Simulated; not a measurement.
AlPd:
```xyz
2
Lattice="3.0518 0.0000 0.0000 0.0000 3.0518 0.0000 0.0000 0.0000 3.0518" Properties=species:S:1:pos:R:3 pbc="T T T"
Pd     0.0000     0.0000     0.0000
Al     1.5259     1.5259     1.5259
```

Relaxed with r²SCAN. Special points in fractions of this cell's reciprocal vectors: Γ (0.000, 0.000, 0.000); X (0.000, 0.500, 0.000); M (0.500, 0.500, 0.000); R (0.500, 0.500, 0.500).

**Question.** List the band energies nearest the Fermi level at these points for the unnamed program at the r²SCAN level (PAW).

**Answer.** In eV from the Fermi level; about four levels below and three above (degenerate sets whole), none deeper than 8.9 eV; points with the same levels are listed once.

```json
[
 {"k": "Γ", "below": "-5.44 -5.44 -2.97 -2.97 -2.97", "above": "4.86 4.86 4.86"},
 {"k": "X", "below": "-4.11 -4.11 -2.82 -1.14", "above": "6.93 9.80 9.80"},
 {"k": "M", "below": "-3.84 -3.84 -2.87 -2.87 -2.02", "above": "2.28 2.97 10.02"},
 {"k": "R", "below": "-6.30 -6.30 -6.30 -1.96 -1.96", "above": "1.82 2.51 2.51 2.51"}
]
```

Space group Pm-3m (CsCl type). The start of the workflow was typed in or built on a structure type; the Crystallography Open Database copy checked does not list it. Its standing as an ambient phase is unchecked. Symmetry was held in the r²SCAN relaxation; its stability against distortions is not shown here. No spin polarisation was allowed. Scalar-relativistic: spin–orbit coupling is off unless named, which matters more the heavier the elements.

Potentials: the earlier of the program's two PAW sets.
